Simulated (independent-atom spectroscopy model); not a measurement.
Calculated for a thin film: kinematic factor at the mean atomic weight, Rutherford cross section in the laboratory frame with L'Ecuyer screening, area = atoms × cross section. Energy loss, isotope splitting and nuclear resonances are left out, resolution is ideal, and atoms about as light as the ion give no peak. Conditions: 1 MeV ⁴He ions, scattering angle 160°.

Question: Which composition gives this spectrum?

```
energy (keV)  relative intensity
         678                12.5
         807                16.2
         864               100.0
```

In this model the signal per atom, relative to the largest, is 0.188 for the peak at 678, 0.486 for the peak at 807, 1.00 for the peak at 864.

A. CaGe₂Pd₂
B. Ca₂GePd₂
C. Ca₂GePd₃
D. Ca₂Ge₃Pd

Answer: C. Assignments: 678 Ca, 807 Ge, 864 Pd. Intensity over signal per atom gives Ca 12.5/0.188 ≈ 67, Ge 16.2/0.486 ≈ 33, Pd 100.0/1.00 ≈ 100, in the ratio 2 : 1 : 3.
